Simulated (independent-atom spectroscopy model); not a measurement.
**Angle-resolved photoemission from 0.93 nm Pt on InP**

Calculated: angle-resolved photoelectron peak ratio of a uniform film on a substrate, with effective attenuation lengths from TPP-2M inelastic mean free paths (nominal band gaps) corrected for elastic scattering by the single-scattering albedo, Dirac-Hartree-Slater cross sections, magic-angle geometry in the dipole approximation. Angles are from the surface normal. Film Pt (21.34 g/cm³) on InP (4.81 g/cm³), photon energy 1486.7 eV, peaks Pt 4d5/2 (film) and In 3d5/2 (substrate).

Attenuation lengths: 0.998 nm for the film peak in the film, 0.912 nm for the substrate peak in the film and 1.98 nm in the substrate.

The ratio is R = R∞·[1 − exp(−d/(L_f cos θ))]/exp(−d/(L_s cos θ)), with L_f and L_s the first two lengths and R∞ = 1.448 the ratio of the bulk signals, which holds the third.

```
emission angle (°)  film/substrate ratio
                 0                  2.43
                10                  2.49
                20                  2.70
                30                  3.10
                40                  3.86
                45                  4.48
                50                  5.41
                55                  6.88
```
